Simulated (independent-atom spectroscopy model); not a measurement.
Calculated: refractive index n = 1 − δ + i β from Henke atomic scattering factors, independent atoms; the tables cover 30 eV to 30 keV.

The intended calculation: Nd₂ThS₅, density 5.98 g/cm³, photon energy 524.9 eV.

Q: This was typed. What does the program do?

```yaml
formula: Nd2ThS5
density: 5980   # g/cm3
photon_energy: 524.9   # eV
```

A: It runs and returns δ = 2.033e+00, β = 9.477e-01. The density was typed in kg/m³, 1000 times too large, and δ and β scale with it. The sound input gives δ = 2.033e-03 and β = 9.477e-04.
